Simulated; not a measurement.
Input and command of a plane-wave DFT calculation:

```yaml
crystal:
  lattice:
    - [0.0, 3.4358505321, 3.1961400299]
    - [3.4358505321, 0.0, 3.1961400299]
    - [3.4358505321, 3.4358505321, 0.0]
  atoms:
    - { symbol: Ta, position: [0.25, 0.25, 0.25] }
    - { symbol: Ta, position: [0.75, 0.75, 0.75] }
    - { symbol: Ta, position: [0.5, 0.5, 0.5] }
    - { symbol: Ru, position: [0.0, 0.0, 0.0] }
basis:
  ecutwfc: 420
kpoints:
  mp_grid: { grid: [14, 14, 14] }
hamiltonian:
  xc: pbesol
scf:
  occupations: { method: gaussian, width: 0.15 }
output:
  forces: true
  stress: true
  eigenvalues: true
```

```bash
dft run input.yaml --threads 1 --pin off --max-ram 2560MiB --backend cpu --events-out ev --progress --plain --runs-dir out
```

Processor: AMD EPYC 9R45 96-Core Processor (Zen 5), 1 thread, on a host shared with other jobs.

**Question.** Estimate time, memory and problem size.

**Answer.** About 8.7 s on 1 thread of AMD EPYC 9R45 96-Core Processor (Zen 5), with other jobs on the host, peak memory 0.73 GiB. It solves 33 bands at 244 k points (the mesh reduced by symmetry) with about 1471 plane waves, in 6 SCF iterations.
